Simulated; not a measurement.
Given:

Si$_{2}$N$_{2}$O:
```xyz
10
Lattice="4.4607 -2.7586 0.0000 4.4607 2.7586 0.0000 0.0000 0.0000 4.8651" Properties=species:S:1:pos:R:3 pbc="T T T"
Si     1.5754     0.8326     1.3189
Si     7.3460    -0.8326     3.7514
Si     7.3460     0.8326     1.3189
Si     1.5754    -0.8326     3.7514
N      1.9461     0.6844     2.9982
N      6.9753    -0.6844     0.5656
N      6.9753     0.6844     2.9982
N      1.9461    -0.6844     0.5656
O      4.4607    -1.5875     1.0608
O      4.4607     1.5875     3.4933
```

This is the PBEsol-relaxed structure. x, y and z are the axes in which the lattice vectors are written.

### Question
All from the unnamed program at the PBEsol level (PAW), unless another level is named. Give the Hill bulk and shear moduli.

### Answer
125 and 92.6 GPa.

### Question
Predict the elastic constants (relaxed ions, GPa).

### Answer
C11 = 296, C22 = 228, C33 = 307, C12 = 72.7, C13 = 47.0, C23 = 31.6, C44 = 131, C55 = 57.4, C66 = 72.8.

### Question
What about the piezoelectric stress constants (proper, relaxed ions, C/m²)?

### Answer
e15 = -0.18, e24 = -0.15, e31 = -0.24, e32 = -0.13, e33 = 0.37.

Space group Cmc2_1. The first step of the workflow began from a Materials Project structure, measured or hypothetical; the Crystallography Open Database files this formula in space group No. 36, but the cells were not matched. Its standing as an ambient phase is unchecked. Symmetry was held in the PBEsol relaxation; whether a distortion lowers the energy is not shown. Signs of piezoelectric constants follow the polarity of the cell as given.

Potentials: the earlier of the program's two PAW sets. The files were generated under PBE; for other functionals the program regenerates the frozen cores, and for LDA and PBEsol the local potential too.
